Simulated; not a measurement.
K$_{2}$PdBr$_{4}$ (space group P4/mmm)

```
K2PdBr4
1.0
    7.44952     0.00000     0.00000
    0.00000     7.44952     0.00000
    0.00000     0.00000     4.29500
K Pd Br
2 1 4
Direct
  0.00000   0.50000   0.50000
  0.50000   0.00000   0.50000
  0.00000   0.00000   0.00000
  0.76654   0.76654   0.00000
  0.23346   0.23346   0.00000
  0.23346   0.76654   0.00000
  0.76654   0.23346   0.00000
```

The volume is varied about the relaxed value V₀ at fixed cell shape. The atoms relax within the cell's symmetry.

Computed with r2SCAN (plane waves to 500 eV, PAW, scalar-relativistic). k mesh 5×5×8 (Γ-centred), Fermi-Dirac smearing 0.05 eV. Energies are smeared free energies. With the shape held, the modulus is that of even scaling; a crystal free to change shape is softer. K2PdBr4 is run without spin polarisation and with no Hubbard U. K2PdBr4 was relaxed with its symmetry unable to fall. ΔE is measured from the relaxed starting cell.

```
V (Å³/atom)  ΔE (meV/atom)
-----------  -------------
28.602                51.7
29.692                30.4
30.781                15.7
31.871                 6.5
32.961                 1.5
34.050                 0.0
35.140                 1.3
36.230                 4.9
37.319                10.3
38.409                17.1
39.498                25.2
```

What is the fitted pressure derivative B₀′?

5.7.

What bulk modulus at fixed cell shape B₀ follows from a third-order Birch-Murnaghan fit?

12.9 GPa. Check by three points about V = 34.050 Å³/atom, step 1.090: d²E/dV² ≈ (1.5 − 2·0.0 + 1.3) meV / 1.090² = 0.00236 eV/Å⁶, and V·d²E/dV² × 160.2 = 12.9 GPa.

(Under strain, the slope of the energy per volume gives the stress and its curvature an elastic modulus.)
